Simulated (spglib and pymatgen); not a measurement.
**AuBr: a form to analyse**

An unreduced description of a crystal follows.

```cif
data_Au4Br4
_chemical_formula_sum 'Au4 Br4'
_space_group_name_H-M_alt 'P 1'
_space_group_IT_number 1
_cell_length_a 12.22744
_cell_length_b 6.83462
_cell_length_c 6.83462
_cell_angle_alpha 95.759
_cell_angle_beta 150.052
_cell_angle_gamma 68.678
loop_
_space_group_symop_operation_xyz
  'x, y, z'
loop_
_atom_site_label
_atom_site_type_symbol
_atom_site_fract_x
_atom_site_fract_y
_atom_site_fract_z
_atom_site_occupancy
Au1 Au 0.12799 0.83058 0.50261 1
Au2 Au 0.62799 0.33058 0.50261 1
Au3 Au 0.12799 0.83058 0.00261 1
Au4 Au 0.62799 0.83058 0.50261 1
Br1 Br 0.87799 0.65291 0.57494 1
Br2 Br 0.87799 0.25825 0.18028 1
Br3 Br 0.37799 0.40291 0.82494 1
Br4 Br 0.37799 0.00825 0.43028 1
```

**Question.** Find the space group, the conventional cell and the occupied Wyckoff positions.

**Answer.** Tetragonal, point group 4/mmm, Pearson symbol tI16; the primitive cell holds 8 atoms. Sites, in one of the equivalent choices of origin:

Space group I4₁/amd, origin choice 1 (No. 141); a = b = 7.1693 Å, c = 9.1679 Å, α = β = γ = 90.00°

| atom | site | symmetry | x | y | z |
|---|---|---|---|---|---|
| Au | 8c | .2/m. | 0.0000 | 0.2500 | 0.1250 |
| Br | 8e | 2mm. | 0.0000 | 0.0000 | 0.3027 |

Structure: Materials Project mp-570140, relaxed with DFT. Worked out with spglib and pymatgen to 0.01 Å.
